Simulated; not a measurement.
Ti (bcc (W type)), relaxed with LDA (plane waves, PAW): a = 3.165 Å, b = 3.165 Å, c = 3.165 Å, α = 90.00°, β = 90.00°, γ = 90.00°.

| Property | Value |
|---|---|
| B₀ by P(V) fit (GPa) | 119 |

Question: The same phase is relaxed and computed with r²SCAN in the same code. What are the cell and these values now?

Answer: a = b = c = 3.252 Å, α = β = γ = 90.00°.

* **B₀ by P(V) fit (GPa)**: 111

Not the usual ambient phase: Ti, bcc (W type). Unstable at this level: Ti, bcc (W type) with LDA; Ti, bcc (W type) with r²SCAN. All cells were relaxed under the symmetry of their starts (and spin orders); stability against distortions was not tested throughout. Rows with no word on spin ran without spin polarisation.

Potentials: the earlier of the program's two PAW sets. The files were generated under PBE; for other functionals the program regenerates the frozen cores, and for LDA and PBEsol the local potential too.

The program is a plane-wave DFT code.
